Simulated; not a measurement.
RaH2 (fluorite structure)

Level of theory: DFT, LDA, scalar-relativistic, no spin polarisation; plane waves to 600 eV with PAW datasets, Γ-centred 8×8×8 mesh, 0.05 eV Gaussian smearing. The datasets are the program's generated set soft_2.

```cif
data_structure
_symmetry_space_group_name_H-M 'P 1'
_symmetry_Int_Tables_number 1
_cell_length_a 4.5227
_cell_length_b 4.5227
_cell_length_c 4.5227
_cell_angle_alpha 60.000
_cell_angle_beta 60.000
_cell_angle_gamma 60.000
_cell_volume 65.41
loop_
_atom_site_label
_atom_site_type_symbol
_atom_site_fract_x
_atom_site_fract_y
_atom_site_fract_z
_atom_site_occupancy
Ra1 Ra 0.00000 0.00000 0.00000 1
H1 H 0.25000 0.25000 0.25000 1
H2 H 0.75000 0.75000 0.75000 1
```

This is a trial structure made by placing the elements on a prototype's sites, so it needn't be the stable form.

Path: Γ–X–U | K–Γ–L–W–X, with Γ = (0.000, 0.000, 0.000), X = (0.500, 0.000, 0.500), U = (0.625, 0.250, 0.625), K = (0.375, 0.375, 0.750), L = (0.500, 0.500, 0.500), W = (0.500, 0.250, 0.750) in reciprocal vectors of the calculation's cell.

Levels between -3 and 4 eV from the Fermi level at the path's named points:
| point | below E_F (eV) | above E_F (eV) |
| --- | --- | --- |
| Γ | -0.56 | 3.30 3.30 3.30 |
| X | -2.33 -0.61 | 0.57 |
| U and K | -1.98 -1.04 | 1.32 |
| L | -2.89 -0.64 | 3.28 3.28 |
| W | -1.47 -1.47 | 1.62 3.19 |

Question: By these bands, is it a metal or an insulator, and if it has a gap, where are the band edges on this path?

Answer: An insulator with a gap of 1.13 eV on the path, the valence band topping at Γ and the conduction band bottoming at X; the smallest direct gap is 1.18 eV.

Formal charges Ra²⁺, H⁻ balance and leave closed shells on every ion, so a band insulator is expected, and the gap is 1.13 eV.

It took roughly 18 core-seconds on a shared host.

Semilocal functionals underestimate band gaps, commonly by a third or more. These numbers lack spin–orbit coupling.
